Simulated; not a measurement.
Mg3Pa in the BiF3-type structure

Level of theory: DFT, PBEsol, scalar-relativistic, collinear spin; plane waves to 420 eV with PAW datasets, 8×8×8 k-mesh, Gaussian smearing of 0.05 eV. The datasets are the program's generated set soft_2.

```
Pa Mg
1.0
     0.00000    3.59625    3.59625
     3.59625    0.00000    3.59625
     3.59625    3.59625    0.00000
Pa Mg
1 3
Direct
  0.00000 0.00000 0.00000
  0.50000 0.50000 0.50000
  0.25000 0.25000 0.25000
  0.75000 0.75000 0.75000
```

This is a trial structure made by placing the elements on a prototype's sites, so it needn't be the stable form.

Magnetic state: ferromagnetic, site spin moments Pa 0.74 μB.

Path: Γ–X–U | K–Γ–L–W–X, with Γ = (0.000, 0.000, 0.000), X = (0.500, 0.000, 0.500), U = (0.625, 0.250, 0.625), K = (0.375, 0.375, 0.750), L = (0.500, 0.500, 0.500), W = (0.500, 0.250, 0.750) in reciprocal vectors of the calculation's cell.

Bands as a text map, energy in eV from the Fermi level (dashes), each leg drawn with the same width, + spin up, o spin down, # both:
```
  5.57 | #### o###oooo  +o  +#   # ##         ##########
  5.14 |#  # #+   ++++##o+#o  ### #+         #          
  4.71 |  o+#           +  ##     o         o           
  4.29 |o#+              ## ##ooo#+o        +           
  3.86 |+                ### o+++ #+#      #            
  3.43 |  oo                o#o  #  ##o  o#oooooo       
  3.00 |####o         oo# o#+####o   +###++#+++++#o     
  2.57 |   ++o      o#++ o+ o+   +o         #     +#    
  2.14 |    #+    o#+ooo##  +     +o         o      #   
  1.71 |      #o###o##+++ ##       +o        #ooooooo##o
  1.29 |   oo#########ooooooo       #o##################
  0.86 |oo#####o#############oooooo#######ooo#########oo
  0.43 |#######################################++#######
  0.00 |##+++++#+++++++++o##########o##############+++##
 -0.43 |++    ooooooo    ##o#++++ +++++++ +##+   ++###oo
 -0.86 |  #o##+++###+########o    o                  #++
 -1.29 |####       +####+   o#####+#########o       #   
 -1.71 |  #o#              ##+   +#      ## +o    o#    
 -2.14 |   +##            o#+      #       #o+#oo#+     
 -2.57 |     ##############         #       +###########
 -3.00 |           ++### #           #       o+         
 -3.43 |             o###             ############o     
 -3.86 |       ######+                     #      +#####
 -4.29 |      #          #            o####             
 -4.71 |     #            #          o+                 
 -5.14 |    #                       o+                  
 -5.57 |   o               #       o+                   
 -6.00 |  #+                #     #+                    
        Γ      X      UK       Γ       L       W       X
```

Q: By these bands, is it a metal or an insulator, and if it has a gap, where are the band edges on this path?

A: A metal: bands cross the Fermi level.

For elements this heavy, spin–orbit coupling would shift levels and gaps; it isn't included here. The run wasn't fully tested for a lower electronic state. Site moments are of spin, integrated over atomic spheres. Only parallel moments were tried, so the real magnetic order may be another.

Time and hardware: the run behind this (4 atoms in its input, 2 SCF iterations) took 25 s of wall time on 4 threads (processor not recorded). The program was a development build.
